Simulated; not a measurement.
Here is the system:

MoN:
```cif
data_Mo8N8
_chemical_formula_sum 'Mo8 N8'
_space_group_name_H-M_alt 'P63mc'
_space_group_IT_number 186
_space_group_name_Hall 'P 6c -2c'
_cell_length_a 5.75014
_cell_length_b 5.75014
_cell_length_c 5.65541
_cell_angle_alpha 90.000
_cell_angle_beta 90.000
_cell_angle_gamma 120.000
loop_
_atom_site_label
_atom_site_type_symbol
_atom_site_symmetry_multiplicity
_atom_site_Wyckoff_symbol
_atom_site_fract_x
_atom_site_fract_y
_atom_site_fract_z
_atom_site_occupancy
Mo1 Mo 6 c 0.51167 0.02334 0.49275 1
Mo2 Mo 2 a 0.00000 0.00000 0.48499 1
N1 N 6 c 0.16652 0.33305 0.24755 1
N2 N 2 b 0.66667 0.33333 0.22110 1
```

This is the PBE-relaxed structure.

Question: All from the unnamed program at the PBE level (PAW), unless another level is named. Estimate the electronic character.

Answer: metallic (no gap).

Question: And the formation energy from the elements (no fitted shifts)?

Answer: -0.39 eV/atom.

Question: Give the density of states at the Fermi level.

Answer: 0.34 states/eV per atom (mean over ±0.08 eV).

Space group P6_3mc. The first step of the workflow began from a Materials Project structure, measured or hypothetical; the Crystallography Open Database files this formula in space group No. 186, but the cells were not matched. Whether it is the stable phase at ambient conditions was not checked. The cell was relaxed with PBE under the symmetry of its start; its stability against distortions is not shown here. The run is not spin-polarised. The references are the lowest solids computed at this level, not always the standard phases (solids in place of the gases). Spin–orbit coupling is left out wherever it is not named.

Potentials: the later of the program's two PAW sets.
